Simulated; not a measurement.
Input:

Starting cell, C (space group R-3m):

```
C
1.0
    1.22764     0.70878     3.34924
   -1.22764     0.70878     3.34924
    0.00000    -1.41755     3.34924
C
2
Direct
  0.33335   0.33335   0.33335
  0.66665   0.66665   0.66665
```

Scan: atom 2 (C, nearest neighbour C at 1.418 Å; its periodic images, 2.5 Å or more away, move with it) is displaced along Cartesian x, direction (1.000, 0.000, 0.000) in Cartesian axes, by s. The other atoms stay.

Calculation: r2SCAN+rVV10 (plane waves to 500 eV, PAW, scalar-relativistic). k mesh 13×13×13 (Γ-centred), Fermi-Dirac smearing 0.05 eV. The energy includes the smearing's −TS. Left out: 4 of 11 points, with atoms too close for the PAW data. As this form of C, rhombohedral graphite, is a semimetal, energies and forces of such displacements shift with the k mesh and the smearing. C was relaxed with its symmetry unable to fall. The relaxation of C began in C2/m and ended in this group. This is one of several known forms of C; the measured ambient cells at hand have space group No. 194 or 225 or 227. ΔE is measured from the undisplaced structure.

The scan covers s from -0.258 to 0.258 Å in 7 points.

Task: Is this a single well or a double well?

Result: A single well with its minimum at or next to zero displacement.

Task: Is the energy the same for equal positive and negative displacements?

Result: Even: the same for both signs. With its periodic images moving along, the atom's site symmetry in this cell is 3m.

Task: What is the force constant k = d²E/ds² of this move at s = 0?

Result: 56.5 eV/Å².

(A displaced cell: forces are minus the slopes of the energy, force constants its curvatures, and phonons follow from these.)
